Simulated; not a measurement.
The relaxed structure here is a generated cell of Pd: the first start was made by a random draw of sites in a space group, and the end was not matched to a known phase here, so it may be hypothetical. Known forms of Pd include space group No. 225.

The end point of a relaxation of Pd. All values below come from PBE (plane waves to 420 eV, PAW, scalar-relativistic).

```
CELL_PARAMETERS angstrom
      2.61430     0.00000     0.00000
      0.00000     2.61430     0.00000
      0.00000     0.00000     2.61430
ATOMIC_POSITIONS crystal
  Pd 0.00000 0.00000 0.00000
```

Problem. Find the space group and the Wyckoff positions (tolerance 0.01 Å).

Solution. Space group Pm-3m (No. 221); a = b = c = 2.614 Å, α = β = γ = 90.00°

| atom | site | symmetry | x | y | z |
|---|---|---|---|---|---|
| Pd | 1a | m-3m | 0.0000 | 0.0000 | 0.0000 |

This is the simple cubic type.

The shortest Pd–Pd distance is the cube edge, 2.61 Å.

| Quantity | Value |
|---|---|
| Volume per atom | 17.87 Å³ |
| Band gap | no gap (metallic) |
| Density of states at the Fermi level | about 1.5 states/eV/atom (0.05 eV Fermi–Dirac broadening, 18×18×18 k-mesh) |

The run was done without spin polarisation, so magnetism was not tested.

The run could not lose the symmetry of its start: the end is stationary, and may be a saddle point rather than a minimum.
